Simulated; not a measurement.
The relaxed structure here is a generated cell of Ir: the first start was made by placing the elements on the sites of a structure type, and the end was not matched to a known phase here, so it may be hypothetical. Known forms of Ir include space group No. 225.

A relaxed structure of Ir. Space group P6₃/mmc (No. 194). These are PBEsol (plane waves to 420 eV, PAW, scalar-relativistic) values and carry that method's errors.

```cif
data_Ir4
_chemical_formula_sum 'Ir4'
_space_group_name_H-M_alt 'P63/mmc'
_space_group_IT_number 194
_space_group_name_Hall '-P 6c 2c'
_cell_length_a 4.22766
_cell_length_b 4.22766
_cell_length_c 4.81219
_cell_angle_alpha 90.000
_cell_angle_beta 90.000
_cell_angle_gamma 120.000
loop_
_atom_site_label
_atom_site_type_symbol
_atom_site_symmetry_multiplicity
_atom_site_Wyckoff_symbol
_atom_site_fract_x
_atom_site_fract_y
_atom_site_fract_z
_atom_site_occupancy
Ir1 Ir 2 b 0.00000 0.00000 0.25000 1
Ir2 Ir 2 c 0.33333 0.66667 0.25000 1
```

| Item | Result |
|---|---|
| Volume per atom | 18.62 Å³ |
| Band gap | no gap (metallic) |
| Density of states at the Fermi level | about 2.5 states/eV/atom (0.05 eV Fermi–Dirac broadening, 13×13×10 k-mesh) |
| Shortest distances | Ir–Ir 2.41 Å |
| k-mesh | 13×13×10 |

Band energies at high-symmetry points (eV from the Fermi level; labels of this space group; no spin-orbit coupling), from −5 eV up to 1.4 eV:

| point | energies |
|---|---|
| Γ | -3.76 -3.76 -3.21 -3.21 -2.78 -2.78 -2.55 -2.55 -2.29 -2.29 -1.44 -0.06 -0.05 -0.05 0.42 0.42 0.57 |
| M | -4.92 -4.56 -4.32 -3.31 -3.26 -2.62 -1.59 -0.88 -0.83 0.14 0.25 0.45 0.54 1.03 |
| K | -4.32 -4.32 -3.79 -3.54 -2.39 -2.39 -1.13 -1.13 -0.75 -0.72 -0.25 -0.25 0.69 0.69 0.95 |
| A | -4.44 -4.44 -4.44 -4.44 -3.92 -3.92 -3.30 -3.30 -3.30 -3.30 -2.08 -2.08 -2.08 -2.08 -0.94 -0.94 -0.54 -0.54 -0.54 -0.54 |
| L | -4.65 -4.65 -4.48 -4.48 -4.07 -4.07 -3.73 -3.73 -1.81 -1.81 -0.34 -0.34 -0.17 -0.17 -0.04 -0.04 0.45 0.45 |
| H | -4.75 -4.75 -4.09 -4.09 -3.85 -3.85 -3.70 -3.70 -1.75 -1.75 -0.99 -0.99 0.04 0.04 1.27 1.27 |

No spin polarisation in the result. A magnetic state may lie lower.

The run could not lower the symmetry of its start; a shaken copy of this end point relaxes with PBEsol to P6₃/mmc (No. 194), 1.57 eV/atom lower.
